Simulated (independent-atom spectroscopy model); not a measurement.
# X-ray reflectivity of InSb / SnO₂ / SrTiO₃

Calculated: specular X-ray reflectivity by Parratt recursion with Névot-Croce roughness and Henke factors; no beam divergence or background; θ is the grazing angle of incidence, not 2θ. Photon energy 8047.8 eV; layers from the top.

```
 layer  density (g/cm³)  thickness (nm)  roughness of its top (nm)
  InSb             5.26            2.83                       0.88
  SnO₂             6.07            55.8                       0.45
SrTiO₃             5.12       substrate                       0.35
```

(θ (°), log₁₀ R): (0.070, -0.02), (0.090, -0.03), (0.110, -0.03), (0.130, -0.04), (0.150, -0.05), (0.170, -0.05), (0.190, -0.06), (0.210, -0.07), (0.230, -0.09), (0.250, -0.10), (0.270, -0.12), (0.290, -0.15), (0.310, -0.20), (0.330, -0.34), (0.350, -0.63), (0.370, -0.93), (0.390, -1.11), (0.410, -1.36), (0.430, -1.44), (0.450, -1.70), (0.470, -1.76), (0.490, -1.89), (0.510, -2.13), (0.530, -2.12), (0.550, -2.28), (0.570, -2.50), (0.590, -2.45), (0.610, -2.59), (0.630, -2.86), (0.650, -2.77), (0.670, -2.86), (0.690, -3.18), (0.710, -3.11), (0.730, -3.09), (0.750, -3.42), (0.770, -3.47), (0.790, -3.32), (0.810, -3.55), (0.830, -3.82), (0.850, -3.56)

The reflectivity stays below one half from 0.33° on. Away from its ends the grid shows 5 minima deeper than 0.02 in log₁₀ R, and log₁₀ R is -3.6 at 0.85°. Above the critical angle this step would barely resolve the fastest fringes.
